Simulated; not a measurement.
Name crystals whose computed values (PBEsol in a plane-wave PAW code) fall in these windows: B₀ by P(V) fit (GPa) 140 to 170; ε∞ 7.5 to 11.



```tsv
crystal	B₀ by P(V) fit (GPa)	ε∞
BP, P4_2/mnm (B on 4f, P on 4g)	155	9.02
```
Others may fit too.

Typed or built starts, not in the databases checked: BP, P4_2/mnm (B on 4f, P on 4g). Not the usual ambient phase: BP, P4_2/mnm (B on 4f, P on 4g). The cell was relaxed under the symmetry of its start.

Potentials: the earlier of the program's two PAW sets. The files were generated under PBE; for other functionals the program regenerates the frozen cores, and for LDA and PBEsol the local potential too.
